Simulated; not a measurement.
The relaxed structure here is a generated cell of TaSi2: the first start was made by placing the elements on the sites of a structure type, and the end was not matched to a known phase here, so it may be hypothetical. Known forms of TaSi2 include space group No. 181.

A relaxed structure of TaSi₂. Space group Pc (No. 7). Computed with PBE (plane waves to 420 eV, PAW, scalar-relativistic).

Space group Pc (No. 7); a = 6.320 Å, b = 4.914 Å, c = 6.212 Å, α = γ = 90.00°, β = 98.85°

```
atom  site  symmetry       x       y       z
----  ----  --------  ------  ------  ------
Ta      2a         1  0.9435  0.1235  0.4468
Ta      2a         1  0.5992  0.3819  0.0517
Si      2a         1  0.3264  0.7420  0.1682
Si      2a         1  0.5358  0.1090  0.3944
Si      2a         1  0.1813  0.2708  0.1392
Si      2a         1  0.9132  0.6263  0.3001
```

```yaml
volume_per_atom: 15.89 Å³
band_gap: zero (metallic)
Density of states at the Fermi level: about 0.26 states/eV/atom (0.05 eV Fermi–Dirac broadening, 6×8×6 k-mesh)
shortest_distances: Si–Si 2.42 Å; Si–Ta 2.55 Å; Ta–Ta 3.28 Å
k-mesh: 6×8×6
```

Band energies at high-symmetry points (eV from the Fermi level; labels of this space group; no spin-orbit coupling), from −5 eV up to 3.3 eV:

| point | energies |
|---|---|
| Γ | -4.41 -4.14 -3.68 -3.50 -3.42 -2.78 -2.78 -2.26 -2.15 -2.04 -1.83 -1.49 -1.40 -1.16 -0.76 -0.68 -0.39 -0.09 0.17 0.36 1.82 2.23 2.59 2.66 2.95 |
| Z | -4.89 -4.64 -3.94 -3.52 -3.16 -2.42 -2.06 -2.01 -1.34 -1.20 -0.74 -0.71 -0.53 -0.39 -0.02 0.12 0.52 0.82 1.00 1.32 1.60 1.63 2.46 2.49 2.71 3.00 |
| D | -4.70 -4.70 -2.93 -2.93 -2.73 -2.73 -2.27 -2.27 -1.74 -1.74 -1.02 -1.02 -0.72 -0.72 -0.08 -0.08 0.84 0.84 1.26 1.26 1.80 1.80 2.29 2.29 2.71 2.71 |
| B | -4.80 -4.80 -4.37 -4.37 -3.12 -3.12 -2.81 -2.81 -2.23 -2.23 -2.08 -2.08 -1.62 -1.62 -1.27 -1.27 -0.36 -0.36 0.34 0.34 1.78 1.78 2.23 2.23 2.75 2.75 |
| A | -4.95 -4.95 -4.27 -4.27 -3.43 -3.43 -2.85 -2.85 -2.29 -2.29 -1.83 -1.83 -1.50 -1.50 -1.20 -1.20 -0.37 -0.37 1.19 1.19 1.72 1.72 2.40 2.40 2.61 2.61 3.29 3.29 |
| E | -4.02 -4.02 -3.59 -3.59 -3.15 -3.15 -2.89 -2.89 -2.23 -2.23 -1.73 -1.73 -1.45 -1.45 -1.05 -1.05 -0.34 -0.34 0.93 0.93 1.26 1.26 2.16 2.16 2.93 2.93 3.23 3.23 |
| C2 | -4.93 -4.12 -3.49 -3.32 -2.91 -2.90 -2.20 -1.99 -1.38 -1.25 -0.86 -0.61 -0.60 -0.44 -0.12 0.00 0.69 0.72 1.17 1.48 1.55 1.97 2.57 2.60 3.06 3.25 |
| Y2 | -4.74 -4.47 -3.76 -3.63 -3.48 -3.41 -2.60 -2.47 -2.08 -1.92 -1.63 -1.32 -1.32 -1.14 -0.68 -0.21 0.24 0.43 0.69 1.49 1.96 2.19 2.33 2.62 2.87 2.88 |

No spin polarisation in the result.
